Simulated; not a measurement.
Input:

SrO:
```
SrO
1.0
    0.00000     2.56124     2.56124
    2.56124     0.00000     2.56124
    2.56124     2.56124     0.00000
Sr O
1 1
Direct
  0.50000   0.50000   0.50000
  0.00000   0.00000   0.00000
```

This is the PBEsol-relaxed structure.

Question: All from PBEsol (plane waves, PAW), unless another level is named. Give the electronic dielectric constant ε∞ (DFPT).

Answer: 3.87.

Question: Predict the Born charges (a third of the trace).

Answer: Sr +2.46, O -2.46 e.

Space group Fm-3m (rock salt). Symmetry was held in the PBEsol relaxation. Spin–orbit coupling is left out wherever it is not named.

Potentials: the later of the program's two PAW sets.
